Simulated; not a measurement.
# Ti₂N: computed property card

Ti$_{2}$N:
```cif
data_N2Ti4
_chemical_formula_sum 'Ti4 N2'
_space_group_name_H-M_alt 'P 1'
_space_group_IT_number 1
_cell_length_a 5.31806
_cell_length_b 5.31806
_cell_length_c 5.31806
_cell_angle_alpha 134.112
_cell_angle_beta 134.112
_cell_angle_gamma 66.914
loop_
_space_group_symop_operation_xyz
  'x, y, z'
loop_
_atom_site_label
_atom_site_type_symbol
_atom_site_fract_x
_atom_site_fract_y
_atom_site_fract_z
_atom_site_occupancy
Ti1 Ti 0.98099 0.48099 0.50000 1
Ti2 Ti 0.23099 0.23099 0.00000 1
Ti3 Ti 0.76901 0.76901 0.00000 1
Ti4 Ti 0.51901 0.01901 0.50000 1
N1 N 0.75000 0.25000 0.50000 1
N2 N 0.00000 0.00000 0.00000 1
```

Space group I4_1/amd (No. 141), anti-anatase; conventional cell a = b = 4.1463 Å, c = 8.8737 Å, α = β = γ = 90.00°.

Method: PBE in a plane-wave PAW code. The cell and atoms are relaxed at this level. Other levels are named where they apply.

Cell and energy:

| Quantity | Value |
|---|---|
| Volume per atom | 12.71 Å³ |
| Density | 4.78 g/cm³ |
| Formation energy from the elements (no fitted shifts) | -1.30 eV/atom |

Electronic structure:

| Item | Result |
|---|---|
| Electronic character | metallic (no gap) |
| Density of states at the Fermi level | 0.42 states/eV per atom (mean over ±0.08 eV) |

Mechanics:

| Quantity | Value |
|---|---|
| Bulk modulus (Birch–Murnaghan fit) | 176 GPa |
| Pressure derivative B′ | 4.2 |

Phonons:

| Quantity | Value |
|---|---|
| Highest zone-centre frequency | 623 cm^-1 |
| Zone-centre stability | no imaginary mode at Γ |

Charges:

| Property | Result |
|---|---|
| Bader charges | Ti +0.99, N -1.98 e |

The first step of the workflow began from a Materials Project structure, measured or hypothetical; the Crystallography Open Database files this formula in space group No. 141, but the cells were not matched. Its standing as an ambient phase is unchecked. The cell was relaxed with PBE under the symmetry of its start. No spin polarisation was allowed. As this level gives no gap, phonon frequencies hold no LO–TO term and depend on the k-mesh and smearing (Fermi–Dirac, 0.1 eV here). The references are the lowest solids computed at this level, not always the standard phases (solids in place of the gases).

Potentials: the later of the program's two PAW sets.
